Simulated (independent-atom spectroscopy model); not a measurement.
# X-ray reflectivity of Co / HfO₂ / GaN / Si

Simulated: specular X-ray reflectivity by Parratt recursion with Névot-Croce roughness and Henke factors; no beam divergence or background; θ is the grazing angle of incidence, not 2θ. Photon energy 8047.8 eV; layers from the top.

```
layer  density (g/cm³)  thickness (nm)  roughness of its top (nm)
   Co             7.77            9.66                       0.33
 HfO₂             8.26            22.5                       0.81
  GaN             5.35              38                       0.42
   Si             2.33       substrate                       0.56
```

| θ (°) | log₁₀ R |
| --- | --- |
| 0.06 | -0.02 |
| 0.07 | -0.02 |
| 0.08 | -0.03 |
| 0.09 | -0.03 |
| 0.1 | -0.03 |
| 0.11 | -0.04 |
| 0.12 | -0.04 |
| 0.13 | -0.05 |
| 0.14 | -0.05 |
| 0.15 | -0.06 |
| 0.16 | -0.06 |
| 0.17 | -0.06 |
| 0.18 | -0.07 |
| 0.19 | -0.07 |
| 0.2 | -0.08 |
| 0.21 | -0.09 |
| 0.22 | -0.09 |
| 0.23 | -0.10 |
| 0.24 | -0.11 |
| 0.25 | -0.11 |
| 0.26 | -0.12 |
| 0.27 | -0.13 |
| 0.28 | -0.14 |
| 0.29 | -0.15 |
| 0.3 | -0.17 |
| 0.31 | -0.18 |
| 0.32 | -0.20 |
| 0.33 | -0.23 |
| 0.34 | -0.26 |
| 0.35 | -0.31 |
| 0.36 | -0.38 |
| 0.37 | -0.48 |
| 0.38 | -0.64 |
| 0.39 | -0.82 |
| 0.4 | -0.78 |
| 0.41 | -0.79 |
| 0.42 | -0.89 |
| 0.43 | -0.94 |
| 0.44 | -0.99 |
| 0.45 | -1.16 |

The reflectivity stays below one half from 0.35° on. Away from its ends the grid shows 1 minimum deeper than 0.02 in log₁₀ R, and log₁₀ R is -1.2 at 0.45°.
